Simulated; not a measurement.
MgGa2O4:
```yaml
crystal:
  lattice:
    - [0.00000, 4.17998, 4.17998]
    - [4.17998, 0.00000, 4.17998]
    - [4.17998, 4.17998, 0.00000]
  atoms:
    - { symbol: Ga, position: [0.62500, 0.62500, 0.62500] }
    - { symbol: Ga, position: [0.12500, 0.62500, 0.62500] }
    - { symbol: Ga, position: [0.62500, 0.12500, 0.62500] }
    - { symbol: Ga, position: [0.62500, 0.62500, 0.12500] }
    - { symbol: Mg, position: [0.25000, 0.25000, 0.25000] }
    - { symbol: Mg, position: [0.00000, 0.00000, 0.00000] }
    - { symbol: O, position: [0.86375, 0.86375, 0.86375] }
    - { symbol: O, position: [0.40874, 0.86375, 0.86375] }
    - { symbol: O, position: [0.86375, 0.40874, 0.86375] }
    - { symbol: O, position: [0.86375, 0.86375, 0.40874] }
    - { symbol: O, position: [0.38625, 0.38625, 0.38625] }
    - { symbol: O, position: [0.84126, 0.38625, 0.38625] }
    - { symbol: O, position: [0.38625, 0.84126, 0.38625] }
    - { symbol: O, position: [0.38625, 0.38625, 0.84126] }
```

Relaxed with PBEsol. Special points in fractions of this cell's reciprocal vectors: Γ (0.000, 0.000, 0.000); X (0.500, 0.000, 0.500); U (0.625, 0.250, 0.625); K (0.375, 0.375, 0.750); L (0.500, 0.500, 0.500); W (0.500, 0.250, 0.750).

Q: List the band energies nearest the valence-band maximum at these points for the unnamed program at the PBEsol level (PAW).

A: In eV from the valence-band maximum; about four levels below and three above (degenerate sets whole), none deeper than 8.9 eV; points with the same levels are listed once.

```
k                          below                above
-  -----------------------------  -------------------
Γ     -0.22 -0.22 0.00 0.00 0.00  3.28 6.06 6.06 6.06
X        -0.30 -0.30 -0.12 -0.12  6.58 6.58 7.97 7.97
U        -0.55 -0.39 -0.38 -0.08       6.66 6.92 7.41
L  -0.37 -0.37 -0.34 -0.08 -0.08  5.81 6.41 7.68 7.68
W        -0.49 -0.49 -0.29 -0.29  6.94 6.94 7.58 7.58
```

Space group Fd-3m (spinel). The PBEsol relaxation kept the symmetry of its start; of distortions, only those at the zone centre were tested. Spin–orbit coupling is left out wherever it is not named.

Potentials: the later of the program's two PAW sets.
